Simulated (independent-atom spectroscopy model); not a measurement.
Simulated ion backscattering from a thin film (Rutherford cross sections with L'Ecuyer screening, mean atomic weights, no energy loss or resonances); ideal resolution, and atoms about as light as the ion give no peak. Conditions: 3 MeV ⁷Li ions, scattering angle 165°.

Question: Which composition gives this spectrum?

```tsv
energy (keV)	relative intensity
471	6.2
1212	6.6
1940	13.2
2454	100.0
```

In this model the signal per atom, relative to the largest, is 0.0137 for the peak at 471, 0.0657 for the peak at 1212, 0.265 for the peak at 1940, 1.00 for the peak at 2454.

A. BaCuP₂O₇
B. Ba₂Cu₂P₂O₉
C. Ba₂CuP₂O₉
D. Ba₂Cu₂PO₈

Answer: C. Assignments: 471 O, 1212 P, 1940 Cu, 2454 Ba. Intensity over signal per atom gives O 6.2/0.0137 ≈ 450, P 6.6/0.0657 ≈ 100, Cu 13.2/0.265 ≈ 50, Ba 100.0/1.00 ≈ 100, in the ratio 9 : 2 : 1 : 2.
